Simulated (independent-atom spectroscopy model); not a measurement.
# X-ray reflectivity of Si / GaN / SiC

Simulated: specular X-ray reflectivity by Parratt recursion with Névot-Croce roughness and Henke factors; no beam divergence or background; θ is the grazing angle of incidence, not 2θ. Photon energy 17479.3 eV; layers from the top.

```csv
layer,density (g/cm³),thickness (nm),roughness of its top (nm)
Si,2.11,6.26,0.49
GaN,5.72,55.6,0.25
SiC,3.21,substrate,0.74
```

(θ (°), log₁₀ R): (0.060, -0.01), (0.070, -0.01), (0.080, -0.01), (0.090, -0.01), (0.100, -0.02), (0.110, -0.02), (0.120, -0.03), (0.130, -0.05), (0.140, -0.09), (0.150, -0.22), (0.160, -0.72), (0.170, -1.52), (0.180, -1.39), (0.190, -2.31), (0.200, -1.72), (0.210, -2.62), (0.220, -2.13), (0.230, -1.99), (0.240, -2.80), (0.250, -2.09), (0.260, -2.11), (0.270, -2.66), (0.280, -2.14), (0.290, -2.21), (0.300, -2.66), (0.310, -2.27), (0.320, -2.32), (0.330, -2.76), (0.340, -2.46), (0.350, -2.46), (0.360, -2.91), (0.370, -2.74), (0.380, -2.65), (0.390, -3.08), (0.400, -3.12), (0.410, -2.91), (0.420, -3.25), (0.430, -3.67), (0.440, -3.29), (0.450, -3.46)

The reflectivity stays below one half from 0.16° on. Away from its ends the grid shows 10 minima deeper than 0.02 in log₁₀ R, and log₁₀ R is -3.5 at 0.45°. Above the critical angle this step would barely resolve the fastest fringes.
